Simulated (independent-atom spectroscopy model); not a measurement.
# Hg₃As₂H₂O₈: electron-excited X-ray lines

Material: Hg₃As₂H₂O₈, density 6.464 g/cm³ (from a DFT-relaxed cell). Calculated thin-foil intensities (RBEB ionisation, xraylib yields and rates) for an ideal detector. Only a fixed set of main lines is modelled (Kα, Kβ; from Sc Lℓ, Lη, Lα, Lβ1-4,6,15, Lγ1-3; from Gd Mα and Mβ, which are rough), and Siegbahn partners within 80 eV are merged at their weighted mean. Lines under 0.5 % are left out.

Conditions: 120 keV beam, spectrum up to 40 keV.

| energy (keV) | assignment | relative intensity |
| --- | --- | --- |
| 0.525 | O Kα1,2 | 90.0 |
| 1.120 | As Lℓ | 2.0 |
| 1.155 | As Lη | 0.75 |
| 1.282 | As Lα1,2 | 42.4 |
| 1.317 | As Lβ1 | 17.9 |
| 1.384 | As Lβ3,4 | 2.5 |
| 2.195 | Hg Mα1,2 | 100.0 |
| 2.281 | Hg Mβ | 53.2 |
| 8.722 | Hg Lℓ | 3.0 |
| 9.899 | Hg Lα2 | 5.9 |
| 9.989 | Hg Lα1 | 51.9 |
| 10.532 | As Kα1,2 | 30.9 |
| 10.647 | Hg Lη | 0.54 |
| 11.481 | Hg Lβ6 | 0.72 |
| 11.561 | Hg Lβ4 | 2.6 |
| 11.724 | As Kβ1,3 | 4.5 |
| 11.824 | Hg Lβ1 | 20.1 |
| 11.923 | Hg Lβ2,15 | 10.9 |
| 11.992 | Hg Lβ3 | 2.9 |
| 13.830 | Hg Lγ1 | 4.0 |
| 14.158 | Hg Lγ2 | 0.66 |
| 14.262 | Hg Lγ3 | 0.81 |

Question: How do the shares of the listed intensity compare with the atomic fractions?

Answer: Hg: 57.4 % of the intensity, 20.0 % of the atoms; As: 22.5 % of the intensity, 13.3 % of the atoms; O: 20.1 % of the intensity, 53.3 % of the atoms. Ionisation cross sections and fluorescence yields differ from line to line. No peak is listed for H (not excited, outside the range or under the cut).
